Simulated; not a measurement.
Mo₂CCl₂:
```xyz
5
Lattice="3.1104 0.0000 0.0000 -1.5552 2.6937 0.0000 0.0000 0.0000 38.0000" Properties=species:S:1:pos:R:3 pbc="T T F"
Cl     0.0000     0.0000    15.9909
Mo     1.5552     0.8979    17.8454
C      0.0000     0.0000    19.0000
Mo     0.0000     1.7958    20.1546
Cl     0.0000     0.0000    22.0091
```
The layer is periodic in x and y and isolated along z.

Relaxed with r²SCAN+D4.

### Question
All from r²SCAN+D4 in a plane-wave PAW code, unless another level is named. Give the electronic character.

### Answer
metallic.

### Question
Predict the gap with spin–orbit coupling.

### Answer
none.

### Question
Next, the work function?

### Answer
4.82 eV.

Space group P-3m1 (M2XT2 MXene (hcp sites)-type). The layer was typed in or built on a layer type; whether it exists free-standing was not checked. The cell was relaxed with r²SCAN+D4 under the symmetry of its start; whether a distortion lowers the energy is not shown. No spin polarisation was allowed. Scalar-relativistic: spin–orbit coupling is off unless named, which matters more the heavier the elements.

Potentials: the later of the program's two PAW sets.
